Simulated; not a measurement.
MgO (rock salt, Fm-3m) at seven volumes, PBEsol in a plane-wave PAW code, scaled uniformly. One row is withheld.

| V (Å³/atom) | P (GPa) | gap on the k-mesh (eV) |
|---|---|---|
| 8.513 | 18.03 | 5.58 |
| 8.794 | 11.06 | 5.24 |
| 9.075 | 5.10 | 4.92 |
| 9.355 | -0.01 | 4.62 |
| 9.636 | -4.38 | 4.34 |
| 9.917 | -8.14 | 4.08 |
| 10.197 | ? | ? |

Problem. Fit the shown pressures and predict the withheld one.

Solution. P = (3/2)B₀(x^(7/2) − x^(5/2))[1 + (3/4)(B′ − 4)(x − 1)] with x = (V₀/V)^(2/3). Least squares on the six rows gives V₀ = 9.355 Å³/atom, B₀ = 157 GPa, B′ = 4.12. At V = 10.197, x = 0.9442 and P = -11.33 GPa. The run itself gave -11.36 GPa.

Problem. Do the same for the gap.

Solution. A parabola in y = ln(V/V₀) gives E_g = 4.62 + (-9.6)y + (6)y² eV; at y = 0.0862 that is 3.83 eV. The run gave 3.84 eV.

The PBEsol relaxation started from a hypothetical monoclinic tenorite-type cell, held that cell's symmetry and ended in rock salt, with a volume change of -33 %. Phonons of the rock-salt cell on a q-mesh show no instability.

Potentials: the later of the program's two PAW sets.
